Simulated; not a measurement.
CoLi₅Nb₅O₁₈Ti in space group P3 (No. 143; Pearson symbol hP30), the unnamed program at the r²SCAN level (PAW), all energies at zero smearing, with the estimated change up to a 700 eV cutoff added, with one set of potentials and settings (totals compare only within such a set). Cell of 30 atoms (1 Co, 5 Li, 5 Nb, 18 O, 1 Ti): -41749.297 eV.

| element | reference phase | E (eV/atom) |
|---|---|---|
| Co | Fm-3m, 1 atoms in the cell, spin-polarised | -5131.5584 |
| Li | Fm-3m, 1 atoms in the cell | -205.1371 |
| Nb | Im-3m, 1 atoms in the cell | -4563.6321 |
| O | C2/m, 4 atoms in the cell, spin-polarised | -566.0281 |
| Ti | P6/mmm, 3 atoms in the cell | -2504.3896 |

Formation energy per atom, worked out: (-41749.297 − 1×(-5131.5584) − 5×(-205.1371) − 5×(-4563.6321) − 18×(-566.0281) − 1×(-2504.3896))/30 = -2.700 eV/atom (-260 kJ per mol of atoms), at 0 K, without zero-point energy or fitted corrections.

The start of the workflow was typed in or built on a structure type; neither database checked (COD, Materials Project) lists it. Its standing as an ambient phase is unchecked. The cell was relaxed with r²SCAN under the symmetry of its start; its stability against distortions is not shown here. Spin order of the final state: ferromagnetic, the only order run, not a proven ground state. Other orbital occupations within this spin state were not tried. No Hubbard U is applied. The references are the lowest solids computed at this level, not always the standard phases (solids in place of the gases).

Potentials: the later of the program's two PAW sets.
